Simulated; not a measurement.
# IrPt3: what symmetry allows forces and stress to be

```
CELL_PARAMETERS angstrom
3.91186 -0.23708 0.23708
-0.23708 3.91186 -0.23708
0.23708 -0.23708 3.91186
ATOMIC_POSITIONS crystal
Ir 0.02310 0.97690 0.02310
Pt 0.99543 0.51726 0.49873
Pt 0.49873 0.00457 0.48274
Pt 0.48274 0.50127 0.99543
```

Method: DFT PBEsol, scalar-relativistic, plane waves, PAW.

Settings: cutoff 420 eV, Γ-centred mesh 9×9×9 on the computed 4-atom cell, Gaussian smearing of 0.10 eV; no spin polarisation.

This distorted cell has space group R3, with 3 operations.

Question: Without a calculation: in which directions can each atom feel a force?

Answer: A force must be left unchanged by every operation that keeps its atom in place, so it lies in the space that those operations leave fixed. Atoms that the group maps onto each other feel forces of one size.
```
atom site symmetry operations at the site equivalent to atom allowed force (Cartesian)
 Ir1             3.                       3                   1  along (0.58, -0.58, 0.58)
 Pt2              1                       1                   2              any direction
 Pt3              1                       1                   2              any direction
 Pt4              1                       1                   2              any direction
```

That leaves 4 independent force components of 12, tied by 1 condition that the forces sum to zero, so 3 remain. A relaxation in this cell that keeps the symmetry moves the atoms in these directions alone.

Question: And the stress tensor?

Answer: It must be invariant under the point group, which leaves 2 independent components: xx = yy, xx = zz, yy = zz, yz = xy. Further linear relations between components hold in this frame.

Question: Do the computed values obey this?

Answer: Yes. Forces (eV/Å):
```
Ir1 -0.082  0.082 -0.082
Pt2 -0.651 -0.805 -0.072
Pt3 -0.072  0.651  0.805
Pt4  0.805  0.072 -0.651
```

Stress (GPa, compression positive, xx yy zz yz xz xy): 14.31 14.31 14.31 12.72 -12.72 12.72. The program imposes the same operations on density, forces and stress, so this confirms the analysis and is no independent test of the calculation.

Spin–orbit coupling is left out, which can shift energies with elements as heavy as these.

Timing: the PBEsol single point behind this (4 atoms in its input) took 30 s on one thread (processor not recorded). The program was a development build.
